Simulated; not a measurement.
MoRu$_{3}$, in the lowest among the structures calculated here: P6₃/mmc (No. 194), hP8; a = b = 5.433 Å, c = 4.310 Å, α = β = 90.00°, γ = 120.00°; Mo 2d (0.667, 0.333, 0.250); Ru 6h (0.166, 0.333, 0.250). These are PBEsol (plane waves to 420 eV, PAW, scalar-relativistic) values and carry that method's errors. Element references, the lowest calculated here: Ru (P6₃/mmc), Mo (Im-3m).

Total energies (eV/atom, σ → 0; comparable only within this code, potentials and settings):

| phase | E (eV/atom) |
|---|---|
| MoRu3 (P6₃/mmc) | -5586.802 |
| Ru (P6₃/mmc) | -5816.504 |
| Mo (Im-3m) | -4897.468 |

**Question.** What is the formation energy of this P6₃/mmc form of MoRu3 from the elements?

**Answer.** E_f = -5586.802 − [1 × (-4897.468) + 3 × (-5816.504)] / 4 = -0.06 eV/atom (-0.2 eV per formula unit).

Static energies, no anion corrections, no zero-point energy. Values are rounded to 0.01 eV/atom. The compounds carry no spin polarisation.
